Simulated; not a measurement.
CaB: settings compared

The input file (plane waves):

```yaml
crystal:
  lattice:
    - [4.0050952, -0.03863929, -0.02893358]
    - [2.06019088, -6.04074548, -0.04044449]
    - [0.04316539, -0.0259777, -6.01475468]
  atoms:
    - { symbol: Ca, position: [0.44924, 0.104606, 0.7562] }
    - { symbol: Ca, position: [0.55457, 0.887981, 0.254495] }
    - { symbol: B, position: [0.09818, 0.812697, 0.937281] }
    - { symbol: B, position: [0.904826, 0.19609, 0.444625] }
    - { symbol: B, position: [0.902567, 0.190362, 0.05797] }
    - { symbol: B, position: [0.09311, 0.801926, 0.558212] }
    - { symbol: Ca, position: [0.729237, 0.548475, 0.747009] }
    - { symbol: Ca, position: [0.28861, 0.453518, 0.244733] }
kpoints:
  mp_grid: { grid: [5, 3, 3], shift: [0.5, 0.0, 0.0] }
magnetization:
  spin_polarized: false
scf:
  occupations: { method: fermi_dirac }
hamiltonian:
  pseudopotentials: { kind: paw }
  xc: r2scan
basis:
  ecutwfc: 500
output:
  forces: true
  stress: true
  eigenvalues: true
```

Launch command:

```bash
dft run input.yaml --threads 1 --pin off --max-ram 2560MiB --backend cpu --events-out ev --progress --plain --runs-dir out
```

Origin of the cell: a known structure type with other elements, at an estimated volume, so it need not be a known compound.

The smearing width isn't typed, so it takes its default of 0.1 eV.

Output of this run (shortened):

```
SCF iter   1: F=—  HF=-7908.676021 eV  Δρ=6.44e-3  dr2=1.15e-1  dr2_τ=1.53e-1
SCF iter   2: F=—  HF=-7908.918787 eV  Δρ=4.08e-3  dr2=5.13e-2  dr2_τ=3.35e-4  defer=1
SCF iter   3: F=—  HF=-7908.911804 eV  Δρ=1.01e-3  dr2=2.29e-3  dr2_τ=2.40e-4  defer=1
SCF iter   4: F=—  HF=-7908.912361 eV  Δρ=4.45e-4  dr2=5.92e-4  dr2_τ=1.29e-5  defer=1
SCF iter   5: F=—  HF=-7908.912442 eV  Δρ=1.95e-4  dr2=1.99e-4  dr2_τ=6.63e-6  defer=1
SCF iter   6: F=—  HF=-7908.912443 eV  Δρ=6.50e-5  dr2=9.93e-6  dr2_τ=2.81e-7  defer=1
SCF iter   7: F=—  HF=-7908.912447 eV  Δρ=2.09e-5  dr2=1.35e-6  dr2_τ=3.92e-8  defer=1
SCF iter   8: F=—  HF=-7908.912448 eV  Δρ=8.41e-6  dr2=2.86e-7  dr2_τ=1.18e-8  defer=1
SCF iter   9: F=-7908.912448 eV  HF=-7908.912448 eV  Δρ=2.39e-6  dr2=1.29e-8  dr2_τ=3.47e-10
SCF 1 converged in 9 iterations: F = -7908.912448 eV  dr2 = 1.29e-8
SCF converged after 9 iterations
Free energy (F): -7908.912448 eV
Harris-Foulkes:  -7908.912448 eV  (|F-HF|=4.08e-9)
Internal energy: -7908.665007 eV  (E = F + TS)
E sigma→0 (E₀):  -7908.788727 eV
Entropy (-TS):   -0.247441 eV (-30.930 meV/atom)
Fermi energy:    7.306030 eV
--- Per-component energies (eV) ---
  E_band       = -537.923263
  E_kinetic    = 1280.234217
  E_local      = -2894.304854  (includes V_loc(G=0)·N_el)
  E_nonlocal   = 303.069522
  E_hartree    = 950.900297
  E_xc         = -663.215338
  E_vxc        = -925.888627  (∫ρ·V_xc dr)
  E_paw        = -3774.778072  (= ΣΔE_a)
  E_vpaw       = -255.809462  (= ΣTr[D̂ρ^β])
  E_aug_tail   = -0.000021  (compensation charges beyond the density's cutoff)
  E_vtau       = 52.974935  (kinetic-family band-sum trace: ∫τ·v_τ [+ j·A + Jᵃ·Aᵃ] dr)
  E_ewald      = -3109.614329
  E_core_change = -0.956429  (= ΣΔE_core)
  E_smearing   = -0.247441  (= −TS)
  Σ components = -7908.912448   (vs F -7908.912448, Δ=0.00e0)
--- Forces (eV/Å), atoms counted from 1 ---
  atom   1  Ca     0.042205     0.387432     0.248875
[… 2 lines left out …]
  atom   4  B     -0.025848     1.404919     1.847124
  atom   5  B      0.108727     1.458445    -1.745989
  atom   6  B      0.173365    -1.470908    -1.930232
  atom   7  Ca     0.019010    -0.222885    -0.054526
  atom   8  Ca    -0.255915     0.435251    -0.128874
  max |Σ_I F_I| component: 1.33e-5 eV/Å
--- Stress (GPa, compression-positive) ---
        0.446884       0.878769       0.762892
        0.878769      -1.294348      -0.671121
        0.762892      -0.671121      -3.314068
  P = ⅓ Tr σ = -1.3872 GPa (-13.872 kbar)
```

The same input was run again with these changes:

1. `basis.ecutwfc` 500 → "400 eV"; `scf.initial_density.chi_scale` default → 0.1
2. `basis.ecutwfc` 500 → "450 eV"; `scf.mixing.algorithm` default → broyden; `scf.mixing.beta` default → 0.1; `scf.mixing.ndim` default → 16; typed moments: none
3. `hamiltonian.xc` r2scan → pbe
4. `kpoints.mp_grid.grid` [5, 3, 3] → [5, 2, 4]; `scf.max_iter` default → 75

```tsv
run	end	SCF iterations	P (GPa)	max force component (eV/Å)	moment (μB)	ΔE(σ→0) (meV/atom)
base	converged	9	-1.39	1.930	–	0
1	converged	10	-1.36	1.930	–	2.02
2	converged	15	-1.38	1.930	–	0.49
3	converged	8	-1.53	1.825	–	–
4	converged	9	-1.45	2.066	–	4.96
```

Energies are compared only where functional, datasets, charge and starting cell are the same.


Caveats of the base run: the k mesh is coarse if the cell is a metal.

Run 1: the cutoff lies below the datasets' advice.
Run 2: the cutoff lies below the datasets' advice.

The base run took 31 s of wall time on 1 CPU thread(s) of a shared host, from the program's own first density.
